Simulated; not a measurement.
K₂PtC₂:
```yaml
crystal:
  lattice:
    - [5.09782, 0.00000, 0.00000]
    - [-2.54891, 4.41484, 0.00000]
    - [0.00000, 0.00000, 5.19088]
  atoms:
    - { symbol: K, position: [0.33333, 0.66667, 0.77455] }
    - { symbol: K, position: [0.66667, 0.33333, 0.22545] }
    - { symbol: Pt, position: [0.00000, 0.00000, 0.50000] }
    - { symbol: C, position: [0.00000, 0.00000, 0.87734] }
    - { symbol: C, position: [0.00000, 0.00000, 0.12266] }
```

Relaxed with PBEsol. Special points in fractions of this cell's reciprocal vectors: Γ (0.000, 0.000, 0.000); M (0.500, 0.000, 0.000); K (0.333, 0.333, 0.000); A (0.000, 0.000, 0.500); L (0.500, 0.000, 0.500); H (0.333, 0.333, 0.500).

**Question.** List the band energies nearest the valence-band maximum at these points for the unnamed program at the PBEsol with spin–orbit coupling level (PAW).

**Answer.** In eV from the valence-band maximum; about four levels below and three above (degenerate sets whole), none deeper than 8.9 eV; points with the same levels are listed once.

```json
[
 {"k": "Γ", "below": "-1.99 -1.99 -1.28 -1.28", "above": "3.48 3.48 3.90 3.90"},
 {"k": "M", "below": "-1.75 -1.75 -1.24 -1.24", "above": "1.91 1.91 3.34 3.34"},
 {"k": "K", "below": "-1.68 -1.68 -1.28 -1.28", "above": "2.31 2.31 2.40 2.40"},
 {"k": "A", "below": "-0.41 -0.41 0.00 0.00", "above": "1.60 1.60 1.95 1.95"},
 {"k": "L", "below": "-0.43 -0.43 -0.04 -0.04", "above": "0.61 0.61 2.00 2.00"},
 {"k": "H", "below": "-0.45 -0.45 -0.07 -0.07", "above": "1.05 1.05 1.34 1.34"}
]
```

Space group P-3m1. The first step of the workflow began from a Materials Project structure, measured or hypothetical; the Crystallography Open Database copy checked does not list it. Whether it is the stable phase at ambient conditions was not checked. Symmetry was held in the PBEsol relaxation; whether a distortion lowers the energy is not shown. The run is not spin-polarised.

Potentials: the later of the program's two PAW sets.
